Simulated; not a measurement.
Li2Se (anti-fluorite, Fm-3m) at seven volumes, PBEsol in a plane-wave PAW code, scaled uniformly. One row is withheld.

```json
[
 {"V (Å³/atom)": "15.932", "P (GPa)": "?", "gap on the k-mesh (eV)": "?"},
 {"V (Å³/atom)": "16.457", "P (GPa)": "2.46", "gap on the k-mesh (eV)": "2.75"},
 {"V (Å³/atom)": "16.982", "P (GPa)": "1.14", "gap on the k-mesh (eV)": "2.79"},
 {"V (Å³/atom)": "17.508", "P (GPa)": "0.01", "gap on the k-mesh (eV)": "2.82"},
 {"V (Å³/atom)": "18.033", "P (GPa)": "-0.98", "gap on the k-mesh (eV)": "2.84"},
 {"V (Å³/atom)": "18.558", "P (GPa)": "-1.82", "gap on the k-mesh (eV)": "2.86"},
 {"V (Å³/atom)": "19.083", "P (GPa)": "-2.56", "gap on the k-mesh (eV)": "2.88"}
]
```

Task: Fit the shown pressures and predict the withheld one.

Result: P = (3/2)B₀(x^(7/2) − x^(5/2))[1 + (3/4)(B′ − 4)(x − 1)] with x = (V₀/V)^(2/3). Least squares on the six rows gives V₀ = 17.511 Å³/atom, B₀ = 35.1 GPa, B′ = 3.87. At V = 15.932, x = 1.0650 and P = 3.98 GPa. The run itself gave 3.98 GPa.

Task: Do the same for the gap.

Result: A parabola in y = ln(V/V₀) gives E_g = 2.82 + (0.9)y + (-2)y² eV; at y = -0.0945 the fit, with its coefficients unrounded, gives 2.71 eV. The run gave 2.72 eV.

The cell was relaxed with PBEsol under the symmetry of its start. Scalar-relativistic: spin–orbit coupling is off unless named, which matters more the heavier the elements.

Potentials: the later of the program's two PAW sets.
